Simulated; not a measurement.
EuSe (rock salt, space group No. 225) at seven volumes, DFT-PBE with PAW potentials, scaled uniformly. One row is withheld.

```csv
V (Å³/atom),P (GPa)
25.935,?
26.790,3.03
27.645,1.41
28.500,-0.01
29.355,-1.21
30.210,-2.23
31.065,-3.10
```

### Question
Fit the shown pressures and predict the withheld one.

### Answer
P = (3/2)B₀(x^(7/2) − x^(5/2))[1 + (3/4)(B′ − 4)(x − 1)] with x = (V₀/V)^(2/3). Least squares on the six rows gives V₀ = 28.496 Å³/atom, B₀ = 43.2 GPa, B′ = 4.23. At V = 25.935, x = 1.0648 and P = 4.97 GPa. The run itself gave 4.99 GPa.

Space group Fm-3m (rock salt). The workflow started from an entry of the Crystallography Open Database (COD). Its standing as an ambient phase is unchecked. The cell was relaxed with PBE under the symmetry of its start; whether a distortion lowers the energy is not shown. The final state is ferromagnetic, chosen from 3 collinear starts compared on coarse meshes (ties went to the first, and starts can fall back to one state), not a proven ground state. The 4f shell is in the valence, and the state reached may lie above the lowest one. No Hubbard U is applied. Spin–orbit coupling is left out wherever it is not named.

Potentials: the later of the program's two PAW sets.
